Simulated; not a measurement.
Unnamed-code input:

Unnamed-code input:
```yaml
crystal:
  lattice:
    - [1.8260424443, 1.0542660968, 5.9973130542]
    - [-1.8260424443, 1.0542660968, 5.9973130542]
    - [0.0, -2.1085321935, 5.9973130542]
  atoms:
    - { symbol: La, position: [0.5, 0.5, 0.5] }
    - { symbol: Ce, position: [0.0, 0.0, 0.0] }
    - { symbol: N, position: [0.7437481771, 0.7437481771, 0.7437481771] }
    - { symbol: N, position: [0.2562518229, 0.2562518229, 0.2562518229] }
kpoints:
  mp_grid: { grid: [13, 13, 13] }
hamiltonian:
  xc: r2scan
  pseudopotentials: { kind: paw }
magnetization: { spin_polarized: true }
scf:
  occupations: { method: gaussian, width: 0.05 }
relax:
  f_tol: 0.002
  max_steps: 60
  cell: { stress_tol: 0.015 }
output: { eigenvalues: true, populations: true }
```

Output (shortened):

```
Relaxation: its limit of steps is 60 (relax.max_steps)
basis.fft_grid_basis auto: the FFT boxes are laid along the combinations [[1, 0, -1], [0, 1, -1], [0, 0, 1]] of the cell's own vectors, 3.652, 3.652 and 6.357 …
La: projections on atomic orbitals take those of the free atom [Kr 4d10] 4f0 5s2 5p6 5d1 6s2, of charge +0.00 (hamiltonian.pseudopotentials.projection_atoms) …
Ce: projections on atomic orbitals take those of the free atom [Kr 4d10] 4f1 5s2 5p6 5d1 6s2, of charge +0.00 (hamiltonian.pseudopotentials.projection_atoms) …
Pseudopotentials: kind: paw
Pseudopotential: La, paw, valence charge 11
Pseudopotential: Ce, paw, valence charge 12
Pseudopotential: N, paw, valence charge 5
Functional definition: r2SCAN
Crystal: 4 atoms, lattice volume = 69.274 Å³
Basis set: ecut = 500 eV, 1779 PW (Γ), FFT grids on a1−a3, a2−a3, a3, exchange–correlation on 108×108×192 points (64 copies of the dense FFT grid, shifted against one another)
Bands: 27, of which v1, the nominal top of the filled ones, is band 17 counted from 1 (16 counted from 0)
Symmetry: 12 space group operations
Space group: R-3m (ITA 166), of the structure as read, at distance tolerance 4.1e-5 Å
k-points: 231 of 2197
PAW frozen core: La, regenerated for the run's functional
PAW frozen core: Ce, regenerated for the run's functional
PAW frozen core: N, regenerated for the run's functional
Initial density: superposition of atomic densities (chi_scale 0.1, normalization cell, long waves kept (reshape's long-wave potential 0.01 eV rms))
Initial wavefunctions: pseudopotential atomic-orbital guess
Eigensolver: davidson
Functional: x = r2scan, c = r2scan; τ floored in thin density (d = 2e-4 eV/Å³)
Mixer restart at iter 1: flushing history
all-band conjugate gradients solve this SCF's bands
spin=Collinear: Kerker preconditioning applied to the charge; magnetization (m = ρ↑ − ρ↓) channel mixes plain (no charge-response kernel on spin).
Mixer restart at iter 5: flushing history
Mixer restart at iter 15: flushing history
Mixer restart at iter 16: flushing history
Mixer restart at iter 17: flushing history
Mixer restart at iter 20: flushing history
Mixer restart at iter 22: flushing history
Mixer restart at iter 32: flushing history
SCF 1 converged in 41 iterations: F = -13630.480034 eV  dr2 = 5.03e-9
relax step   1: F+E_penalty+E_count = -13630.48003378 eV  Δ(F+E_penalty+E_count) = +0.000e0 eV  max|allowed force component| = 1.100e-2 eV/Å  Δτ_max = 0.0000 Å  P = -0.110 GPa  Ω = 69.274 Å³  (41 SCF iters, dr2 threshold 1.00e-7 eV, accepted)
density extrapolation: transplant  |δρ|_rms = 3.614e-2 e/Å³  SAD shift = 1.230e-3 e/Å³
Crystal: 4 atoms, lattice volume = 69.113 Å³
Basis set: ecut = 500 eV, 1767 PW (Γ), FFT grids on a1−a3, a2−a3, a3, exchange–correlation on 108×108×192 points (64 copies of the dense FFT grid, shifted against one another)
Initial density: handed on by an earlier stage of this run
Initial wavefunctions: those handed on with the density
spin=Collinear: Kerker preconditioning applied to the charge; magnetization (m = ρ↑ − ρ↓) channel mixes plain (no charge-response kernel on spin).
SCF 2 converged in 12 iterations: F = -13630.480096 eV  dr2 = 5.27e-9
relax step   2: F+E_penalty+E_count = -13630.48009562 eV  Δ(F+E_penalty+E_count) = -6.184e-5 eV  max|allowed force component| = 5.150e-4 eV/Å  Δτ_max = 0.0024 Å  P = +0.146 GPa  Ω = 69.113 Å³  energy of the carried Pulay correction = +5.303e-5 eV  (12 SCF …
density extrapolation: transplant  |δρ|_rms = 3.596e-2 e/Å³  SAD shift = 4.244e-4 e/Å³
Crystal: 4 atoms, lattice volume = 69.201 Å³
spin=Collinear: Kerker preconditioning applied to the charge; magnetization (m = ρ↑ − ρ↓) channel mixes plain (no charge-response kernel on spin).
SCF 3 converged in 8 iterations: F = -13630.480104 eV  dr2 = 5.01e-9
relax step   3: F+E_penalty+E_count = -13630.48010425 eV  Δ(F+E_penalty+E_count) = -8.628e-6 eV  max|allowed force component| = 2.401e-3 eV/Å  Δτ_max = 0.0003 Å  P = -0.012 GPa  Ω = 69.201 Å³  energy of the carried Pulay correction = +2.380e-5 eV  (8 SCF …
density extrapolation: transplant  |δρ|_rms = 3.602e-2 e/Å³  SAD shift = 1.028e-4 e/Å³
Crystal: 4 atoms, lattice volume = 69.197 Å³
spin=Collinear: Kerker preconditioning applied to the charge; magnetization (m = ρ↑ − ρ↓) channel mixes plain (no charge-response kernel on spin).
SCF 4 converged in 9 iterations: F = -13630.480106 eV  dr2 = 5.23e-11
relax step   4: F+E_penalty+E_count = -13630.48010637 eV  Δ(F+E_penalty+E_count) = -2.123e-6 eV  max|allowed force component| = 2.029e-4 eV/Å  Δτ_max = 0.0002 Å  P = -0.001 GPa  Ω = 69.197 Å³  energy of the carried Pulay correction = +2.518e-5 eV  (9 SCF …
Crystal: 4 atoms, lattice volume = 69.197 Å³
Initial wavefunctions: pseudopotential atomic-orbital guess (no wavefunctions were taken with the density)
spin=Collinear: Kerker preconditioning applied to the charge; magnetization (m = ρ↑ − ρ↓) channel mixes plain (no charge-response kernel on spin).
SCF 5 converged in 16 iterations: F = -13630.480081 eV  dr2 = 1.33e-13
relax step   5: F+E_penalty+E_count = -13630.48008099 eV  Δ(F+E_penalty+E_count) = +2.538e-5 eV  max|allowed force component| = 2.076e-4 eV/Å  Δτ_max = 0.0000 Å  P = -0.001 GPa  Ω = 69.197 Å³  stress off target by 6.60e-3 GPa  SCF on the basis re-selected at …
the relaxation's final electronic state is not compared with the one that a single-point calculation of its input finds at the relaxed geometry …
SCF converged after 16 iterations
Stability not checked (another_mixer)
Magnetization: 0.5460 μB (16.7730 up, 16.2270 down)
Absolute magnetization: 0.6672 μB (∫|ρ↑−ρ↓|, with the PAW one-centre terms)
Spin contamination: 0.0175 ħ² per cell (⟨S²⟩ above its minimum at these occupations)
Per-site moments (μB) at R_I (Å): [(0.015069141056078145, 1.094863778274272), (0.4627762929949144, 1.0402222890297805), (-0.02854609997304901, 1.0402222890297805), (-0.028546099973049046, 1.0402222890297812)]
Free energy (F): -13630.480081 eV
Harris-Foulkes:  -13630.480081 eV  (|F-HF|=5.46e-12)
Internal energy: -13630.477476 eV  (E = F + TS)
E sigma→0 (E₀):  -13630.478778 eV
Entropy (-TS):   -0.002605 eV (-0.651 meV/atom)
Fermi energy:    13.878796 eV
--- Per-component energies (eV) ---
  E_band       = 29.492041
  E_kinetic    = 832.930730
  E_local      = -856.192895  (includes V_loc(G=0)·N_el)
  E_nonlocal   = 127.357492
  E_hartree    = 279.096388
  E_xc         = -477.418894
  E_vxc        = -616.143547  (∫ρ·V_xc dr)
  E_paw        = -11185.406355  (= ΣΔE_a)
  E_vpaw       = -49.638416  (= ΣTr[D̂ρ^β])
  E_aug_tail   = 0.000037  (compensation charges beyond the density's cutoff)
  E_vtau       = 32.985867  (kinetic-family band-sum trace: ∫τ·v_τ [+ j·A + Jᵃ·Aᵃ] dr)
  E_ewald      = -2350.935738
  E_core_change = 0.091760  (= ΣΔE_core)
  E_smearing   = -0.002605  (= −TS)
  E_closure    = 0.000000  (closes the sum)
  Σ components = -13630.480081   (vs F -13630.480081, Δ=0.00e0)
--- Forces (eV/Å), atoms counted from 1 ---
  atom   1  La     0.00000000     0.00000000     0.00000000
  atom   2  Ce     0.00000000     0.00000000     0.00000000
  atom   3  N      0.00000000     0.00000000     0.00020761
  atom   4  N      0.00000000     0.00000000    -0.00020761
  max |Σ_I F_I| component: 2.31e-18 eV/Å
--- Stress (GPa, compression-positive) ---
        0.001576       0.000000       0.000000
        0.000000       0.001576       0.000000
        0.000000       0.000000      -0.006604
  P = ⅓ Tr σ = -0.0012 GPa (-0.012 kbar)
  The stress holds the Pulay correction. Without it, at fixed plane waves, as pw.x and ABINIT print it: P = -0.0539 GPa
  The stress includes an estimate of the error left by incomplete SCF convergence (largest component  0.0000 GPa …
--- Band table (eV; the first three rows and the last of 462) ---
  k-point 0 ↑: bands = ["-21.6771", "-19.3158", "-5.3083", "-3.4515", "-3.4515", "-2.4999", "-2.0007", "-2.0007", "-0.0853", "2.0365", "9.4935", "10.4047", "10.4047", "12.0066", "12.0092", "12.0092", "13.7455", "14.9208", "14.9208", "15.1269", "15.1798", …
  k-point 1 ↑: bands = ["-21.6676", "-19.3047", "-5.2581", "-3.5843", "-3.4696", "-2.5091", "-2.1667", "-2.0222", "0.1196", "1.9213", "9.6435", "10.4647", "10.5777", "11.7422", "11.9572", "11.9727", "13.7415", "14.8931", "14.9101", "15.0616", "15.0837", …
  k-point 2 ↑: bands = ["-21.6411", "-19.2738", "-5.1145", "-3.9197", "-3.5191", "-2.5371", "-2.5278", "-2.0810", "0.5418", "1.6413", "9.9743", "10.6262", "11.0209", "11.2105", "11.8233", "11.8794", "13.7329", "14.8185", "14.8338", "14.8811", "14.9316", …
  k-point 230 ↓: bands = ["-21.4083", "-19.3005", "-4.6037", "-3.6939", "-3.2631", "-3.1475", "-2.0887", "-2.0042", "1.1828", "1.2874", "10.4599", "10.4852", "10.8263", "11.2045", "11.4702", "11.5426", "14.4872", "14.8758", "14.9200", "15.2166", "15.2718", …
  band table: 27 of 27 bands, residual norms ≤ 1.0e-3 eV
--- Relaxed structure (4 steps of the walk, 4 accepted, 1 SCFs on fresh bases) ---
  F+E_penalty+E_count = -13630.48008099 eV   max|allowed force component| = 2.076e-4 eV/Å   (the final SCF, on the basis selected at the relaxed cell)
to start a new deck from the relaxed geometry:
  cell:  # Å, volume = 69.1973 Å³
    - [1.8252387216429262, 1.0538020672925343, 5.9959619369457355]
    - [-1.8252387216429262, 1.0538020672925343, 5.9959619369457355]
    - [0.0, -2.107604134535081, 5.9959619369545205]
  atoms:
    - { symbol: La, position: [0.49999999999999994, 0.49999999999999994, 0.49999999999999994] }
    - { symbol: Ce, position: [0.0, 0.0, 0.0] }
    - { symbol: N, position: [0.7436430174538421, 0.7436430174538421, 0.743643017453842] }
    - { symbol: N, position: [0.2563569825461578, 0.2563569825461578, 0.2563569825461578] }
--- Löwdin populations: 4 sites ---
  site symbol       q [e]    m [muB]
     0     La     10.3222     0.0617
     1     Ce     11.3447     0.5544
     2      N      5.6349    -0.0357
     3      N      5.6349    -0.0357
  spilling = 0.001914 (of n_electrons = 33.000000)
```

Cost: roughly 11 core-minutes on shared cores.

The first step of the workflow began from a Materials Project structure, measured or hypothetical; the Crystallography Open Database copy checked does not list it. With La and Ce taken as one species the cell has the higher symmetry Fm-3m, so it may be an ordered model of a mixed-site phase. Its standing as an ambient phase is unchecked. The r²SCAN relaxation kept the symmetry of its start; whether a distortion lowers the energy is not shown. The run started spin-polarised, from site moments left out of the input above, and ended ferromagnetic, the only order run, not a proven ground state. The cell computed holds one magnetic atom, so no antiferromagnetic order was within reach. The 4f shell is in the valence, and the state reached may lie above the lowest one. No Hubbard U is applied. Spin–orbit coupling is left out wherever it is not named.

Potentials: the later of the program's two PAW sets.

The unnamed code is a plane-wave DFT program.
